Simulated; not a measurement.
A starting guess for FeTi4S8:

```
CELL_PARAMETERS angstrom
      6.84000     0.00000     0.00000
     -3.42000     5.92361     0.00000
      0.00000     0.00000     5.86501
ATOMIC_POSITIONS crystal
  S  0.33333 0.16667 0.76144
  S  0.33333 0.66667 0.76144
  S  0.83333 0.16667 0.76144
  S  0.83333 0.66667 0.76144
  Ti 0.00000 0.00000 0.00000
  Ti 0.00000 0.50000 0.00000
  Ti 0.50000 0.00000 0.00000
  Ti 0.50000 0.50000 0.00000
  S  0.16667 0.33333 0.23856
  S  0.16667 0.83333 0.23856
  S  0.66667 0.33333 0.23856
  S  0.66667 0.83333 0.23856
  Fe 0.00000 0.00000 0.50000
```

Spin-polarised; directions of the starting spins, atom by atom: 0 0 0 0 0 0 0 0 0 0 0 0 ↑.

Task: What pressure and largest force component does plane-wave PAW PBE+D3(BJ) find here?

Result: -2.3 GPa and 0.89 eV/Å.

Task: Cell and atoms are relaxed under the start's symmetry. What changes?

Result: The run ends in a non-magnetic state. The volume shrinks by 11.7 % and the energy changes by -53 meV/atom; space group P-3m1. Structure at the end of this first relaxation, on a coarse k-mesh:
```
CELL_PARAMETERS angstrom
      6.64675     0.00000     0.00000
     -3.32338     5.75626     0.00000
      0.00000     0.00000     5.48695
ATOMIC_POSITIONS crystal
  S  0.33115 0.16557 0.72947
  S  0.33333 0.66667 0.74210
  S  0.83443 0.16557 0.72947
  S  0.83443 0.66885 0.72947
  Ti 0.00000 0.00000 0.00000
  Ti 0.00000 0.50000 0.00000
  Ti 0.50000 0.00000 0.00000
  Ti 0.50000 0.50000 0.00000
  S  0.16557 0.33115 0.27053
  S  0.16557 0.83443 0.27053
  S  0.66667 0.33333 0.25790
  S  0.66885 0.83443 0.27053
  Fe 0.00000 0.00000 0.50000
```

A made-up cell: 1T-TiS2 intercalated with Fe, one guest for four host cells; neither database checked (COD, Materials Project) lists it. COD files the formula under space group No. 12. Its standing as an ambient phase is unchecked. Symmetry was held in the PBE+D3(BJ) relaxation; its stability against distortions is not shown here. The run began with a moment on Fe and lost it. No magnetic solution was compared, and Fe between TiS2 layers is known to carry a moment, so a magnetic state may lie lower, with longer Fe–S bonds and a larger cell. The shrinkage holds for the non-magnetic state only.

Potentials: the later of the program's two PAW sets.
